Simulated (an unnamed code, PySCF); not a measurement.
Question: A design asks for orbital gap 10 to 14 eV (ωB97X/def2-TZVP, PySCF); atomisation energy 820 to 1200 kcal/mol (CCSD(T)/CBS(cc-pVTZ,cc-pVQZ) + [CCSDT(Q) - CCSD(T)]/cc-pVDZ + core + X2C, the unnamed code); highest occupied level -8 to -5 eV (PBE/def2-TZVP, PySCF). Which of the computed substances qualify?

Answer: Several could match; the two computed here: 

```csv
substance,orbital gap,atomisation energy,highest occupied level,conditions
C4H6 (SMILES C#CCC),13.04 eV,1000.7 kcal/mol,-6.41 eV,"gas phase, geometry B3LYP-D3(BJ)/def2-SVP for the orbital energies; atomisation energy at geometry B3LYP-D3(BJ)/def2-TZVP, electronic, to ground-state atoms. No spin-orbit coupling"
C3H4N2 (SMILES c1c[nH]cn1),11.79 eV,951.6 kcal/mol,-5.63 eV,"gas phase, geometry PBE0-D3(BJ)/def2-SVP for the gap; atomisation energy electronic, to ground-state atoms. No spin-orbit coupling; gas phase, geometry r2SCAN-D4/def2-SVP for the highest occupied level"
```

Stability and synthesis are not judged here.
